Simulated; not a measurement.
**Tl₂Pd, a strained cell with displaced atoms**

```
Pd Tl
1.0
    -3.56573    3.52521    2.88945
     3.34578   -3.49884    2.60182
     3.34014    3.27326   -2.85866
Pd Tl
2 4
Direct
  0.28756 0.29957 0.02103
  0.79343 0.78467 0.06721
  0.65110 0.16529 0.76857
  0.19253 0.35978 0.51862
  0.30241 0.76597 0.15598
  0.86222 0.67226 0.48090
```

Single point with PBE, no spin polarisation. Cutoff 420 eV, PAW datasets, 4×5×4 (shifted by 0.5, 0, 0.5 steps) k mesh, fermi-dirac filling (width 0.1 eV).

Electronic structure: It is a metal, with about 2.1 states/eV a cell as the mean within 0.25 eV of the Fermi level, mostly Tl p (59 %), Pd d (21 %) and Tl s (15 %).
Formation energy: 0.20 eV an atom against the elements' usual phases (free molecules for gases, crystals otherwise, with no correction for O₂ or N₂), so at this geometry it isn't bound against them. Relaxing would lower it.
Forces: The largest is on Pd1: 3.95 eV/Å, components (-2.66, 1.04, -2.72). It makes 156° with the line to a nearest neighbour, Tl5 at 2.43 Å, pointing away from it.
Charges: Bader charges in e: Tl +0.13 to +0.19, Pd -0.35. In the mean Tl gives up most and Pd takes most.

Origin: a strained cell with displaced atoms, so it need not be a known compound. Caveats: the k mesh is coarse if the cell is a metal; atoms or cell far from equilibrium.

Cost: the run behind this (6 atoms in its input) took 72 s of wall time on 2 threads (processor not recorded). The program was a development build.
